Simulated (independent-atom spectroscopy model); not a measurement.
## X-ray reflectivity of Au / InSb / BaTiO₃ / ZrO₂ / Si

Model calculation of the specular X-ray reflectivity by Parratt recursion with Névot-Croce roughness and Henke factors; no beam divergence or background; θ is the grazing angle of incidence, not 2θ. Photon energy 10000 eV; layers from the top.

```csv
layer,density (g/cm³),thickness (nm),roughness of its top (nm)
Au,16.77,49.9,0.43
InSb,4.92,38.5,0.85
BaTiO₃,5.9,1.95,0.65
ZrO₂,5.27,36.4,0.62
Si,2.33,substrate,0.86
```

(θ (°), log₁₀ R): (0.060, -0.01), (0.070, -0.01), (0.080, -0.01), (0.090, -0.01), (0.100, -0.02), (0.110, -0.02), (0.120, -0.02), (0.130, -0.02), (0.140, -0.02), (0.150, -0.03), (0.160, -0.03), (0.170, -0.03), (0.180, -0.03), (0.190, -0.03), (0.200, -0.04), (0.210, -0.04), (0.220, -0.04), (0.230, -0.04), (0.240, -0.05), (0.250, -0.05), (0.260, -0.05), (0.270, -0.06), (0.280, -0.06), (0.290, -0.06), (0.300, -0.07), (0.310, -0.07), (0.320, -0.08), (0.330, -0.09), (0.340, -0.09), (0.350, -0.10), (0.360, -0.12), (0.370, -0.13), (0.380, -0.15), (0.390, -0.18), (0.400, -0.23), (0.410, -0.31), (0.420, -0.42), (0.430, -0.55), (0.440, -0.67), (0.450, -0.74), (0.460, -0.88), (0.470, -0.96), (0.480, -0.95), (0.490, -1.07), (0.500, -1.23), (0.510, -1.22), (0.520, -1.18), (0.530, -1.28), (0.540, -1.46), (0.550, -1.53), (0.560, -1.42), (0.570, -1.39), (0.580, -1.57), (0.590, -1.73), (0.600, -1.78), (0.610, -1.63), (0.620, -1.62), (0.630, -1.71), (0.640, -1.91), (0.650, -2.07)

The reflectivity stays below one half from 0.41° on. Away from its ends the grid shows 3 minima deeper than 0.02 in log₁₀ R, and log₁₀ R is -2.1 at 0.65°. Above the critical angle this step would barely resolve the fastest fringes.
